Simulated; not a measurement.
Given:

Al3V in space group I4/mmm (No. 139; Al on 2b, Al on 4d, V on 2a), a = 3.7676 Å, b = 3.7676 Å, c = 8.3116 Å, α = 90.00°, β = 90.00°, γ = 90.00°; the cell used has 4 atoms.

This is the PBE-relaxed structure.

Task: All from PBE (plane waves, PAW), unless another level is named. Predict the formation energy from the elements (no fitted shifts).

Result: -0.28 eV/atom.

Task: Give the density of states at the Fermi level.

Result: 0.20 states/eV per atom (mean over ±0.08 eV).

The workflow started from a Materials Project entry (that database holds measured and hypothetical structures alike); the Crystallography Open Database copy checked does not list it. With Al and V taken as one species the cell has the higher symmetry I4/mmm, so it may be an ordered model of a mixed-site phase. Whether it is the stable phase at ambient conditions was not checked. The cell was relaxed with PBE under the symmetry of its start; its stability against distortions is not shown here. No spin polarisation was allowed. Axis ratios of metals converge slowly with the k-mesh, so a and c are less sure than the volume. The references are the lowest solids computed at this level, not always the standard phases.

Potentials: the later of the program's two PAW sets.
